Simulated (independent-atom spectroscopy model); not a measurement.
X-ray reflectivity of TiO₂ / GaAs

Simulated: specular X-ray reflectivity by Parratt recursion with Névot-Croce roughness and Henke factors; no beam divergence or background; θ is the grazing angle of incidence, not 2θ. Photon energy 10000 eV; layers from the top.

```
layer  density (g/cm³)  thickness (nm)  roughness of its top (nm)
 TiO₂             4.22            14.3                       0.16
 GaAs             5.32       substrate                       0.72
```

```
θ (°)  log₁₀ R
  0.1    -0.01
 0.15    -0.02
  0.2    -0.05
 0.25    -0.70
  0.3    -1.24
 0.35    -1.58
  0.4    -1.99
 0.45    -2.26
  0.5    -2.39
 0.55    -2.55
  0.6    -2.77
 0.65    -2.98
  0.7    -3.08
 0.75    -3.15
  0.8    -3.28
 0.85    -3.44
  0.9    -3.57
 0.95    -3.63
    1    -3.70
 1.05    -3.80
  1.1    -3.92
 1.15    -4.01
  1.2    -4.06
 1.25    -4.12
  1.3    -4.21
 1.35    -4.30
  1.4    -4.37
 1.45    -4.42
  1.5    -4.48
 1.55    -4.55
  1.6    -4.62
 1.65    -4.68
  1.7    -4.73
 1.75    -4.78
  1.8    -4.84
 1.85    -4.90
  1.9    -4.95
 1.95    -5.00
    2    -5.05
 2.05    -5.10
  2.1    -5.15
 2.15    -5.20
  2.2    -5.25
 2.25    -5.29
  2.3    -5.34
 2.35    -5.39
  2.4    -5.43
 2.45    -5.48
  2.5    -5.52
 2.55    -5.56
  2.6    -5.61
 2.65    -5.65
  2.7    -5.69
 2.75    -5.73
  2.8    -5.77
 2.85    -5.81
  2.9    -5.85
 2.95    -5.89
    3    -5.93
 3.05    -5.97
```

The reflectivity stays below one half from 0.25° on. Away from its ends the grid shows no minima deeper than 0.02 in log₁₀ R, and log₁₀ R is -6.0 at 3.05°.
